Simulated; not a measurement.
Consider the following.

BN:
```cif
data_B6N6
_chemical_formula_sum 'B6 N6'
_space_group_name_H-M_alt 'P 1'
_space_group_IT_number 1
_cell_length_a 2.49773
_cell_length_b 2.49773
_cell_length_c 19.77840
_cell_angle_alpha 90.000
_cell_angle_beta 90.000
_cell_angle_gamma 120.000
loop_
_space_group_symop_operation_xyz
  'x, y, z'
loop_
_atom_site_label
_atom_site_type_symbol
_atom_site_fract_x
_atom_site_fract_y
_atom_site_fract_z
_atom_site_occupancy
B1 B 0.00000 0.00000 0.08348 1
N1 N 0.33333 0.66667 0.08358 1
B2 B 0.33333 0.66667 0.25001 1
N2 N 0.66667 0.33333 0.25010 1
B3 B 0.66667 0.33333 0.41639 1
N3 N 0.00000 0.00000 0.41645 1
B4 B 0.00000 0.00000 0.58348 1
N4 N 0.66667 0.33333 0.58358 1
B5 B 0.66667 0.33333 0.75001 1
N5 N 0.33333 0.66667 0.75010 1
B6 B 0.33333 0.66667 0.91639 1
N6 N 0.00000 0.00000 0.91645 1
```

This is the r²SCAN+D4-relaxed structure.

Question: All from plane-wave PAW r²SCAN+D4, unless another level is named. Predict the Bader charges.

Answer: B +2.30, N -2.30 e.

Space group P6_3mc. The start of the workflow was typed in or built on a structure type. Its sites differ from those of the usual phase in this space group: another stacking or structure type. The r²SCAN+D4 relaxation kept the symmetry of its start; its stability against distortions is not shown here.

Potentials: the earlier of the program's two PAW sets. The files were generated under PBE; for other functionals the program regenerates the frozen cores, and for LDA and PBEsol the local potential too.
